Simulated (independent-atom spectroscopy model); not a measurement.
**X-ray reflectivity of La / InP**

Model calculation of the specular X-ray reflectivity by Parratt recursion with Névot-Croce roughness and Henke factors; no beam divergence or background; θ is the grazing angle of incidence, not 2θ. Photon energy 8047.8 eV; layers from the top.

| layer | density (g/cm³) | thickness (nm) | roughness of its top (nm) |
| --- | --- | --- | --- |
| La | 5.41 | 24.5 | 0.25 |
| InP | 4.81 | substrate | 0.19 |

```tsv
θ (°)	log₁₀ R
0.09	-0.05
0.13	-0.07
0.17	-0.10
0.21	-0.14
0.25	-0.21
0.29	-0.39
0.33	-0.76
0.37	-1.19
0.41	-1.40
0.45	-1.63
0.49	-1.90
0.53	-2.02
0.57	-2.12
0.61	-2.31
0.65	-2.50
0.69	-2.56
0.73	-2.61
0.77	-2.77
0.81	-2.94
0.85	-2.98
0.89	-3.00
0.93	-3.12
0.97	-3.28
1.01	-3.34
1.05	-3.32
1.09	-3.40
1.13	-3.56
1.17	-3.65
1.21	-3.62
1.25	-3.65
1.29	-3.78
1.33	-3.91
1.37	-3.90
1.41	-3.89
1.45	-3.98
1.49	-4.13
1.53	-4.17
1.57	-4.12
1.61	-4.16
1.65	-4.30
1.69	-4.40
1.73	-4.36
1.77	-4.35
1.81	-4.45
1.85	-4.59
1.89	-4.60
1.93	-4.54
1.97	-4.59
2.01	-4.73
2.05	-4.81
2.09	-4.76
2.13	-4.74
2.17	-4.85
2.21	-4.99
2.25	-4.98
2.29	-4.92
2.33	-4.97
2.37	-5.12
2.41	-5.19
2.45	-5.12
```

The reflectivity stays below one half from 0.29° on. Away from its ends the grid shows 8 minima deeper than 0.02 in log₁₀ R, and log₁₀ R is -5.1 at 2.45°.
